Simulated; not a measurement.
NaTaO3 (cubic perovskite)

```
CELL_PARAMETERS angstrom
      7.82976     0.00000     0.00000
      3.91488     3.91488     0.00000
      3.91488     0.00000     3.91488
ATOMIC_POSITIONS crystal
  Na 0.00000 0.00000 0.00000
  Na 0.50000 0.00000 0.00000
  Ta 0.75000 0.50000 0.50000
  Ta 0.25000 0.50000 0.50000
  O  0.00000 0.00000 0.50000
  O  0.50000 0.00000 0.50000
  O  0.50000 0.50000 0.50000
  O  0.00000 0.50000 0.50000
  O  0.00000 0.50000 0.00000
  O  0.50000 0.50000 0.00000
```

The atoms are displaced by Q × the pattern below (from a DFPT mode at R = (0.5, 0.5, 0.5), largest move 1; Q in Å), at fixed cell. It is one choice among 3 degenerate patterns. (q is in reciprocal vectors of the primitive cell; the cell shown is doubled to hold the pattern.)

| atom | x | y | z |
|---|---|---|---|
| O5 | 0.000 | 0.000 | 1.000 |
| O6 | 0.000 | 0.000 | -1.000 |
| O9 | 0.000 | -1.000 | 0.000 |
| O10 | 0.000 | 1.000 | 0.000 |

Atoms not listed stay in place.

Calculation: LDA (plane waves to 420 eV, PAW, scalar-relativistic). k mesh 9×9×9 (Γ-centred), Fermi-Dirac smearing 0.05 eV. The energy includes the smearing's −TS. NaTaO3 is run without spin polarisation. NaTaO3 was relaxed with its symmetry unable to fall. Spin-orbit coupling is left out, though Ta is heavy. ΔE is measured from the undisplaced structure.

```csv
Q (Å),ΔE (meV/cell)
-0.660,773
-0.550,205
-0.440,-58
-0.330,-123
-0.220,-86
-0.110,-26
0.000,0
0.110,-26
0.220,-86
0.330,-123
0.440,-58
0.550,205
0.660,773
```

Task: Is this a single well or a double well?

Result: A double well: the undisplaced structure is a maximum between two minima.

Task: By a smooth curve through the points, how far does the most displaced atom move to reach the deepest minimum?

Result: 0.33 Å from zero.

Task: By a smooth curve, how deep is the well, measured from the undisplaced structure?

Result: 123 meV/cell, cell held fixed.

Task: What harmonic wavenumber does the curvature at Q = 0 give?

Result: About 140i cm⁻¹. By second differences, E″ = -4.64 eV/Å², M = Σ mᵢ|uᵢ|² = 64.0 u, ν̃ = 521.5·√(|E″|/M), imaginary since E″ < 0.

(A displaced cell: forces are minus the slopes of the energy, force constants its curvatures, and phonons follow from these.)
